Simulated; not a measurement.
## CdGaO$_{3}$: computed property card

CdGaO$_{3}$:
```cif
data_CdGaO3
_chemical_formula_sum 'Ga1 Cd1 O3'
_space_group_name_H-M_alt 'P 1'
_space_group_IT_number 1
_cell_length_a 3.39652
_cell_length_b 3.39652
_cell_length_c 5.05495
_cell_angle_alpha 90.000
_cell_angle_beta 90.000
_cell_angle_gamma 90.000
loop_
_space_group_symop_operation_xyz
  'x, y, z'
loop_
_atom_site_label
_atom_site_type_symbol
_atom_site_fract_x
_atom_site_fract_y
_atom_site_fract_z
_atom_site_occupancy
Ga1 Ga 0.50000 0.50000 0.62844 1
Cd1 Cd 0.00000 0.00000 0.14425 1
O1 O 0.00000 0.50000 0.46592 1
O2 O 0.50000 0.00000 0.46592 1
O3 O 0.50000 0.50000 0.98568 1
```

Space group P4mm (No. 99); conventional cell a = b = 3.397 Å, c = 5.055 Å, α = β = γ = 90.00°.

Method: the unnamed program at the LDA level (PAW). The cell and atoms are relaxed at this level. Other levels are named where they apply.

### Cell and energy

```
Quantity                                                      Result
-----------------------------------------------------  -------------
Volume per atom                                             11.66 Å³
Density                                                   6.55 g/cm³
Formation energy from the elements (no fitted shifts)  -1.10 eV/atom
```

### Electronic structure

```
Property                                                                     Value
------------------------------------  --------------------------------------------
Electronic character                                             metallic (no gap)
Density of states at the Fermi level  0.50 states/eV per atom (mean over ±0.08 eV)
```

### Mechanics

```
Quantity                             Result
----------------------------------  -------
Bulk modulus (Birch–Murnaghan fit)  132 GPa
Pressure derivative B′                  4.6
```

### Phonons

```
Property                                        Value
-----------------------------  ----------------------
Highest zone-centre frequency                677 cm⁻¹
Zone-centre stability          no imaginary mode at Γ
```

The start of the workflow was typed in or built on a structure type; neither database checked (COD, Materials Project) lists it. Whether it is the stable phase at ambient conditions was not checked. The cell was relaxed with LDA under the symmetry of its start. With an odd number of electrons in the cell and no spin polarisation, the count alone makes it a metal. As this level gives no gap, phonon frequencies hold no LO–TO term and depend on the k-mesh and smearing (Fermi–Dirac, 0.1 eV here). The references are the lowest solids computed at this level, not always the standard phases (solids in place of the gases). Spin–orbit coupling is left out wherever it is not named.

Potentials: the earlier of the program's two PAW sets. The files were generated under PBE; for other functionals the program regenerates the frozen cores, and for LDA and PBEsol the local potential too.
